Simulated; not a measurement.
ZnO (wurtzite, P6_3mc) at seven volumes, r²SCAN (plane waves, PAW), shape and atoms relaxed at each. One row is withheld.

```
V (Å³/atom)  P (GPa)  gap on the k-mesh (eV)
-----------  -------  ----------------------
10.745         17.38                    1.37
11.100         10.62                    1.32
11.454          4.88                    1.28
11.808          0.02                    1.23
12.162         -4.12                    1.19
12.517         -7.64                    1.15
12.871             ?                       ?
```

Problem. Fit the shown pressures and predict the withheld one.

Solution. P = (3/2)B₀(x^(7/2) − x^(5/2))[1 + (3/4)(B′ − 4)(x − 1)] with x = (V₀/V)^(2/3). Least squares on the six rows gives V₀ = 11.810 Å³/atom, B₀ = 149 GPa, B′ = 4.41. At V = 12.871, x = 0.9443 and P = -10.61 GPa. The run itself gave -10.63 GPa.

Problem. Do the same for the gap.

Solution. A parabola in y = ln(V/V₀) gives E_g = 1.23 + (-1.4)y + (0)y² eV; at y = 0.0860 that is 1.11 eV. The run gave 1.10 eV.

The cell was relaxed with r²SCAN under the symmetry of its start; of distortions, only those at the zone centre were tested.

Potentials: the earlier of the program's two PAW sets. The files were generated under PBE; for other functionals the program regenerates the frozen cores, and for LDA and PBEsol the local potential too.
